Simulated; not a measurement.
In the unnamed program at the LDA level (PAW), SiO₂ in the orthorhombic phase (C222_1; Si on 8c, O on 8c, O on 4b, O on 4a) relaxes to a = 4.899 Å, b = 8.803 Å, c = 8.135 Å. Si has 4 nearest neighbours from 1.60 Å (tetrahedral); O on 8c has 2 nearest neighbours from 1.61 Å (bent); O on 4b has 2 nearest neighbours from 1.60 Å (linear); O on 4a has 2 nearest neighbours from 1.61 Å (bent). Against the elements it lies at -2915 meV/atom, with no fitted shifts.

It is gapped at this level: 5.55 eV (direct). The valence maximum lies at Γ and the conduction minimum at Γ. Electrons at the band edge weigh 0.55 mₑ (isotropic).

An equation-of-state fit gives a bulk modulus of 15.7 GPa. Born charges are Si +3.35, O -1.72 to -1.66 e. The phonon dispersion is unstable, down to 27i cm⁻¹. Without the LO–TO term the highest mode at Γ lies at 1255 cm⁻¹.

The first step of the workflow began from a Materials Project structure, measured or hypothetical; the Crystallography Open Database files this formula in space group No. 20, but the cells were not matched. It is not the phase usual at ambient conditions (space group No. 92, 152, 154). Symmetry was held in the LDA relaxation; phonons show weakly imaginary modes. The references are the lowest solids computed at this level, not always the standard phases (solids in place of the gases).

Potentials: the later of the program's two PAW sets.
